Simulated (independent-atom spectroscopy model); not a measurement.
X-ray reflectivity of SrTiO₃ / TiO₂ / Pt / Si

Simulated: specular X-ray reflectivity by Parratt recursion with Névot-Croce roughness and Henke factors; no beam divergence or background; θ is the grazing angle of incidence, not 2θ. Photon energy 8047.8 eV; layers from the top.

```tsv
layer	density (g/cm³)	thickness (nm)	roughness of its top (nm)
SrTiO₃	4.84	48.1	0.82
TiO₂	4.21	2.63	0.58
Pt	20.17	38.2	0.88
Si	2.33	substrate	0.47
```

| θ (°) | log₁₀ R |
| --- | --- |
| 0.06 | -0.01 |
| 0.07 | -0.01 |
| 0.08 | -0.01 |
| 0.09 | -0.01 |
| 0.1 | -0.01 |
| 0.11 | -0.02 |
| 0.12 | -0.02 |
| 0.13 | -0.02 |
| 0.14 | -0.02 |
| 0.15 | -0.02 |
| 0.16 | -0.02 |
| 0.17 | -0.03 |
| 0.18 | -0.03 |
| 0.19 | -0.03 |
| 0.2 | -0.04 |
| 0.21 | -0.04 |
| 0.22 | -0.04 |
| 0.23 | -0.05 |
| 0.24 | -0.05 |
| 0.25 | -0.06 |
| 0.26 | -0.07 |
| 0.27 | -0.08 |
| 0.28 | -0.09 |
| 0.29 | -0.12 |
| 0.3 | -0.18 |
| 0.31 | -0.40 |
| 0.32 | -0.54 |
| 0.33 | -0.41 |
| 0.34 | -0.90 |
| 0.35 | -1.24 |
| 0.36 | -0.47 |
| 0.37 | -0.42 |
| 0.38 | -0.63 |
| 0.39 | -1.08 |
| 0.4 | -0.71 |
| 0.41 | -0.45 |
| 0.42 | -0.41 |
| 0.43 | -0.49 |
| 0.44 | -0.68 |
| 0.45 | -0.72 |
| 0.46 | -0.54 |
| 0.47 | -0.43 |
| 0.48 | -0.42 |
| 0.49 | -0.49 |
| 0.5 | -0.61 |
| 0.51 | -0.67 |
| 0.52 | -0.59 |
| 0.53 | -0.51 |
| 0.54 | -0.51 |
| 0.55 | -0.58 |
| 0.56 | -0.74 |
| 0.57 | -0.92 |
| 0.58 | -0.97 |
| 0.59 | -0.94 |
| 0.6 | -0.94 |
| 0.61 | -1.00 |
| 0.62 | -1.12 |
| 0.63 | -1.29 |
| 0.64 | -1.52 |
| 0.65 | -1.64 |

The reflectivity stays below one half from 0.31° on. Away from its ends the grid shows 6 minima deeper than 0.02 in log₁₀ R, and log₁₀ R is -1.6 at 0.65°.
